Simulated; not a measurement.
MoSe (CsCl type, Pm-3m) under volume change, the unnamed program at the PBEsol level (PAW), scaled uniformly.

```json
[
 {"V (Å³/atom)": "13.646", "E − E(relaxed) (meV/atom)": "93.5", "P (GPa)": "24.26"},
 {"V (Å³/atom)": "14.096", "E − E(relaxed) (meV/atom)": "39.1", "P (GPa)": "14.77"},
 {"V (Å³/atom)": "14.546", "E − E(relaxed) (meV/atom)": "9.2", "P (GPa)": "6.76"},
 {"V (Å³/atom)": "14.996", "E − E(relaxed) (meV/atom)": "0.0", "P (GPa)": "0.00"},
 {"V (Å³/atom)": "15.446", "E − E(relaxed) (meV/atom)": "8.2", "P (GPa)": "-5.66"},
 {"V (Å³/atom)": "15.896", "E − E(relaxed) (meV/atom)": "30.9", "P (GPa)": "-10.41"},
 {"V (Å³/atom)": "16.345", "E − E(relaxed) (meV/atom)": "65.9", "P (GPa)": "-14.40"}
]
```

Task: What does a third-order Birch–Murnaghan fit give for V₀, B₀ and B′?

Result: V₀ = 15.00 Å³/atom, B₀ = 205 GPa, B′ = 4.8.

The cell is a constructed one: a structure type filled with these elements; neither database checked (COD, Materials Project) lists it. Its standing as an ambient phase is unchecked. The cell was relaxed with PBEsol under the symmetry of its start; whether a distortion lowers the energy is not shown. No spin polarisation was allowed.

Potentials: the earlier of the program's two PAW sets. The files were generated under PBE; for other functionals the program regenerates the frozen cores, and for LDA and PBEsol the local potential too.
